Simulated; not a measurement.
LiCl (rock salt, Fm-3m) under volume change, LDA (plane waves, PAW), scaled uniformly.

```
V (Å³/atom)  E − E(relaxed) (meV/atom)  P (GPa)  gap on the k-mesh (eV)
-----------  -------------------------  -------  ----------------------
13.916                            18.6     4.73                    6.57
14.374                             7.8     2.89                    6.54
14.833                             1.8     1.32                    6.51
15.292                             0.0    -0.01                    6.49
15.751                             1.7    -1.14                    6.40
16.209                             6.4    -2.10                    6.22
16.668                            13.6    -2.92                    6.06
```

**Question.** What does a third-order Birch–Murnaghan fit give for V₀, B₀ and B′?

**Answer.** V₀ = 15.29 Å³/atom, B₀ = 40.8 GPa, B′ = 4.4.

**Question.** How does the gap respond to pressure near equilibrium?

**Answer.** It widens under compression, but not at a single rate. From 15.292 down to 13.916 Å³/atom it rises only from 6.49 to 6.57 eV, while from 15.751 up to 16.668 Å³/atom it falls from 6.40 to 6.06 eV. The slope changes close to equilibrium, as happens when a different band-edge state takes over, so one pressure coefficient doesn't describe both sides.

Symmetry was held in the LDA relaxation.

Potentials: the earlier of the program's two PAW sets. The files were generated under PBE; for other functionals the program regenerates the frozen cores, and for LDA and PBEsol the local potential too.
